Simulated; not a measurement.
W2CH2O2:
```xyz
7
Lattice="2.9416 0.0000 0.0000 -1.4708 2.5475 0.0000 0.0000 0.0000 41.0000" Properties=species:S:1:pos:R:3 pbc="T T F"
H      0.0000     0.0000    16.8135
O      0.0000     0.0000    17.7907
W      1.4708     0.8492    19.2320
C      0.0000     0.0000    20.5000
W      0.0000     1.6983    21.7680
O      0.0000     0.0000    23.2093
H      0.0000     0.0000    24.1865
```
The layer is periodic in x and y and isolated along z.

In-plane strain on the r²SCAN+D4-relaxed layer, atoms relaxed; the unnamed program at the r²SCAN+D4 level (PAW). Strained cells keep their symmetry and size, so buckling under compression is not allowed; words on stability below refer to the unstrained layer.

```csv
strain x / y (%),ΔE (meV/atom),tension xx (N/m),tension yy (N/m),thickness (Å),work function (eV)
-2 / -2,10.2,-7.93,-7.93,7.46,2.76
-1 / 0,1.0,-2.97,-0.81,7.39,2.58
0 / 0,0.0,0.00,0.00,7.37,2.52
1 / 0,1.0,2.86,0.76,7.35,2.47
2 / 2,9.5,6.80,6.80,7.30,2.29
```

Space group P-3m1 (M2XT2 MXene (hcp sites)-type). The layer was typed in or built on a layer type; whether it exists free-standing was not checked. Symmetry was held in the r²SCAN+D4 relaxation; whether a distortion lowers the energy is not shown. No spin polarisation was allowed. No Hubbard U is applied. Scalar-relativistic: spin–orbit coupling is off unless named, which matters more the heavier the elements.

Potentials: the later of the program's two PAW sets.
